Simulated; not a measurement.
VN:
```
VN
1.0
    0.00000     2.05202     2.05202
    2.05202     0.00000     2.05202
    2.05202     2.05202     0.00000
V N
1 1
Direct
  0.50000   0.50000   0.50000
  0.00000   0.00000   0.00000
```
The run is spin-polarised; directions of the spins, atom by atom: ↓ 0.

Relaxed with r²SCAN.

Question: Map the electron localisation function on the plane through (0.500, 0.500, 0.500) spanned by u = [1, 0, 0] and v = [0, 1, -1] in lattice vectors, from r²SCAN (plane waves, PAW).

Answer: x is the fraction of u, y of v (the angle between them is 90°; rows are the nearest grid lines); atoms in the plane: V at (0.00, 0.00), N at (0.50, 0.50).
```
y \ x   0.000  0.0625  0.188  0.250  0.375  0.438  0.562  0.625  0.750  0.812  0.938   1.00
------  -----  ------  -----  -----  -----  -----  -----  -----  -----  -----  -----  -----
1.00    0.670   0.697  0.662  0.455  0.103  0.139  0.139  0.103  0.455  0.662  0.697  0.670
0.938   0.697   0.707  0.609  0.383  0.114  0.185  0.185  0.114  0.383  0.609  0.707  0.697
0.875   0.721   0.699  0.451  0.228  0.191  0.360  0.360  0.191  0.228  0.451  0.699  0.721
0.750   0.455   0.383  0.138  0.195  0.724  0.787  0.787  0.724  0.195  0.138  0.383  0.455
0.688   0.186   0.155  0.193  0.482  0.807  0.793  0.793  0.807  0.482  0.193  0.155  0.186
0.625   0.103   0.114  0.442  0.724  0.763  0.634  0.634  0.763  0.724  0.442  0.114  0.103
0.562   0.140   0.186  0.628  0.787  0.633  0.291  0.291  0.633  0.787  0.628  0.186  0.140
0.438   0.140   0.186  0.628  0.787  0.633  0.291  0.291  0.633  0.787  0.628  0.186  0.140
0.375   0.103   0.114  0.442  0.724  0.763  0.634  0.634  0.763  0.724  0.442  0.114  0.103
0.312   0.186   0.155  0.193  0.482  0.807  0.793  0.793  0.807  0.482  0.193  0.155  0.186
0.250   0.455   0.383  0.138  0.195  0.724  0.787  0.787  0.724  0.195  0.138  0.383  0.455
0.125   0.721   0.699  0.451  0.228  0.191  0.360  0.360  0.191  0.228  0.451  0.699  0.721
0.0625  0.697   0.707  0.609  0.383  0.114  0.185  0.185  0.114  0.383  0.609  0.707  0.697
0.000   0.670   0.697  0.662  0.455  0.103  0.139  0.139  0.103  0.455  0.662  0.697  0.670
```

The density is the valence pseudo-density with augmentation charge, so density and ELF within about 1 Å of a nucleus are not all-electron values.

Space group Fm-3m (rock salt). Symmetry was held in the r²SCAN relaxation. Magnetic state: ferromagnetic, the only order run, not a proven ground state. The cell computed holds one magnetic atom, so no antiferromagnetic order was within reach. Other orbital occupations within this spin state were not tried. No Hubbard U is applied.

Potentials: the earlier of the program's two PAW sets. The files were generated under PBE; for other functionals the program regenerates the frozen cores, and for LDA and PBEsol the local potential too.
